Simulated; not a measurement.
This run works on a generated trial structure, not on a known crystal.

Input and command of a plane-wave DFT calculation:

```yaml
crystal:
  lattice:
    - [7.3390374275, 0.0, 0.1295899269]
    - [0.0, 4.3946416804, 0.0]
    - [-2.8577307282, 0.0, 6.7567216863]
  atoms:
    - { symbol: Na, position: [0.6725006023, 0.5, 0.8861499381] }
    - { symbol: Na, position: [0.1478812812, 0.5, 0.4108174235] }
    - { symbol: Ti, position: [0.4702933044, 0.0, 0.2084645555] }
    - { symbol: Te, position: [0.4799354009, 0.0, 0.5583219629] }
    - { symbol: Te, position: [0.282318406, 0.5, 1.0203481102] }
    - { symbol: Te, position: [0.8200812052, 0.0, 0.2184622698] }
basis:
  ecutwfc: 420
kpoints:
  mp_grid: { grid: [4, 6, 4] }
hamiltonian:
  xc: pbe
scf:
  occupations: { method: gaussian, width: 0.02 }
output:
  forces: true
  stress: true
  eigenvalues: true
  write_density: true
  write_potential: true
  elf: true
  volumetric_format: npy
relax:
  adjacent_minimum: "off"
  f_tol: 0.01
  max_steps: 30
  cell: { stress_tol: 0.1, fix: [volume] }
```

```bash
dft run input.yaml --threads 1 --pin off --max-ram 2560MiB --backend cpu --events-out ev --progress --plain --runs-dir out
```

Processor: Arm Neoverse V1, 1 thread, on a host shared with other jobs.

Problem. How long does it run, and how much memory does it take?

Solution. About 5.8 min, peak memory 0.6 GiB. It solves 47 bands at 40 k points (after reduction by symmetry) with about 4291 plane waves, in 56 SCF iterations over 8 ionic steps.
